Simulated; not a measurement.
A relaxation computed with an electronic-structure code, from input to last step.

```yaml
crystal:
  lattice:
    - [0.0221416528, 4.4979099503, 4.1682200526]
    - [4.2257680797, -0.0204141517, 4.210775857]
    - [3.7800022534, 4.0946999284, 0.4253516747]
  atoms:
    - { symbol: Zr, position: [0.4539731469, 0.4677543073, 0.5990402945] }
    - { symbol: Cr, position: [-0.0372485585, -0.0083826063, 0.062790234], spin: 3.45 }
    - { symbol: F, position: [0.807759141, 0.302305406, 0.6495915803] }
    - { symbol: F, position: [0.2815333171, 0.1753111622, 0.7345677881] }
    - { symbol: F, position: [0.2746316559, 0.6972682618, 0.3087241816] }
    - { symbol: F, position: [0.1406067889, 0.7458124132, 0.8174693614] }
    - { symbol: F, position: [0.7509832556, 0.2949799469, 0.2414163064] }
    - { symbol: F, position: [0.6400214385, 0.8086614442, 0.3338596762] }
    - { symbol: O, position: [0.3138827356, 0.269474315, 0.1239174639] }
    - { symbol: H, position: [0.1226765852, 0.3021996992, 0.2932353788] }
    - { symbol: H, position: [0.4135430085, 0.0861977606, 0.2169823583] }
basis:
  ecutwfc: 420
kpoints:
  mp_grid: { grid: [4, 4, 6] }
hamiltonian:
  xc: pbe
  dispersion: d3bj
  hubbard: { sites: [{ species: Cr, l: d, u_eff: 3.7 }] }
scf:
  occupations: { method: gaussian, width: 0.02 }
output:
  forces: true
  stress: true
  eigenvalues: true
  populations: true
  write_density: true
  write_potential: true
  elf: true
  volumetric_format: npy
magnetization:
  spin_polarized: true
relax:
  adjacent_minimum: "off"
  f_tol: 0.04
  max_steps: 70
  cell: { stress_tol: 0.2 }
```

```bash
dft run input.yaml --threads 4 --pin off --max-ram 9216MiB --backend cpu --events-out ev --progress --plain --runs-dir out
```

Method: DFT PBE+U+D3(BJ), scalar-relativistic, plane waves, PAW.

Of 3 frames 3 are shown, positions in Å and forces in eV/Å; the SCF threshold varies from step to step. Steps run on the plane waves of an earlier cell, with a Pulay correction in the pressure. The basis is chosen afresh for the last frame, the zero of the energies, and can be on the way; energy and pressure step there, also at an unchanged geometry.

```xyz
11
Lattice="0.0221 4.4979 4.1682 4.2258 -0.0204 4.2108 3.7800 4.0947 0.4254" Properties=species:S:1:pos:R:3:forces:R:3 pbc="T T T" step=1 free_energy_over_end_meV_per_atom=0.06 pressure_GPa=0.09
Zr    4.2510    4.4853    4.1167    0.0050   -0.0110    0.0070
Cr    0.2011    0.0897   -0.1638   -0.0050   -0.0020    0.0000
F     3.7508    6.2869    4.9162   -0.0100    0.0110    0.0050
F     3.5237    4.2706    2.2241   -0.0040   -0.0020   -0.0140
F     4.1196    2.4852    4.2121    0.0010   -0.0010   -0.0020
F     6.2448    3.9645    4.0742    0.0110    0.0010    0.0000
F     2.1757    4.3604    4.4750   -0.0080    0.0030   -0.0020
F     4.6934    4.2293    6.2149    0.0060   -0.0020    0.0100
O     1.6141    1.9137    2.4957    0.0110    0.0020   -0.0070
H     2.3882    1.7463    1.9086   -0.0010    0.0010    0.0040
H     1.1936    2.7468    2.1790   -0.0060    0.0000   -0.0010
11
Lattice="0.0176 4.5096 4.1763 4.2279 -0.0186 4.2124 3.7747 4.0939 0.4345" Properties=species:S:1:pos:R:3:forces:R:3 pbc="T T T" step=2 free_energy_over_end_meV_per_atom=0.06 pressure_GPa=0.00
Zr    4.2464    4.4898    4.1277   -0.0050   -0.0040    0.0040
Cr    0.2004    0.0892   -0.1630   -0.0010   -0.0080   -0.0010
F     3.7444    6.2933    4.9257   -0.0070    0.0080    0.0050
F     3.5191    4.2725    2.2344    0.0050    0.0000   -0.0090
F     4.1167    2.4891    4.2209   -0.0030    0.0140    0.0040
F     6.2407    3.9684    4.0855    0.0090    0.0040   -0.0010
F     2.1700    4.3685    4.4842   -0.0020   -0.0040   -0.0010
F     4.6915    4.2370    6.2263   -0.0010   -0.0030   -0.0010
O     1.6143    1.9197    2.4986    0.0010   -0.0030   -0.0050
H     2.3867    1.7517    1.9096    0.0060   -0.0040   -0.0020
H     1.1924    2.7525    2.1828   -0.0030   -0.0020    0.0070
11
Lattice="0.0176 4.5096 4.1763 4.2279 -0.0186 4.2124 3.7747 4.0939 0.4345" Properties=species:S:1:pos:R:3:forces:R:3 pbc="T T T" step=3 free_energy_over_end_meV_per_atom=0.00 pressure_GPa=0.00
Zr    4.2464    4.4898    4.1277   -0.0050   -0.0040    0.0050
Cr    0.2004    0.0892   -0.1630   -0.0010   -0.0080   -0.0010
F     3.7444    6.2933    4.9257   -0.0070    0.0080    0.0050
F     3.5191    4.2725    2.2344    0.0050    0.0000   -0.0090
F     4.1167    2.4891    4.2209   -0.0030    0.0140    0.0040
F     6.2407    3.9684    4.0855    0.0090    0.0040   -0.0010
F     2.1700    4.3685    4.4842   -0.0020   -0.0040   -0.0010
F     4.6915    4.2370    6.2263   -0.0010   -0.0030   -0.0010
O     1.6143    1.9197    2.4986    0.0010   -0.0030   -0.0050
H     2.3867    1.7517    1.9096    0.0060   -0.0040   -0.0020
H     1.1924    2.7525    2.1828   -0.0030   -0.0020    0.0070
```

It took 82 s on 4 threads of Arm Neoverse V2 (shared host), peak memory 1.2 GiB.

The state reached may not be the lowest one. The cell holds one magnetic atom, so it can only be ferromagnetic; an antiferromagnetic order may lie lower.